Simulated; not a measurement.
P (diamond, Fd-3m) under volume change, PBEsol (plane waves, PAW), scaled uniformly.

```
V (Å³/atom)  E − E(relaxed) (meV/atom)  P (GPa)
-----------  -------------------------  -------
17.725                            27.5     5.47
18.309                            11.6     3.28
18.893                             2.7     1.52
19.478                             0.0     0.00
20.062                             2.7    -1.42
20.646                            10.0    -2.52
21.231                            21.0    -3.51
```

**Question.** What does a third-order Birch–Murnaghan fit give for V₀, B₀ and B′?

**Answer.** V₀ = 19.46 Å³/atom, B₀ = 48.2 GPa, B′ = 4.1.

The start of the workflow was typed in or built on a structure type; neither database checked (COD, Materials Project) lists it. It is not the phase usual at ambient conditions (space group No. 64). Symmetry was held in the PBEsol relaxation. At this level the phase is mechanically unstable.

Potentials: the earlier of the program's two PAW sets. The files were generated under PBE; for other functionals the program regenerates the frozen cores, and for LDA and PBEsol the local potential too.
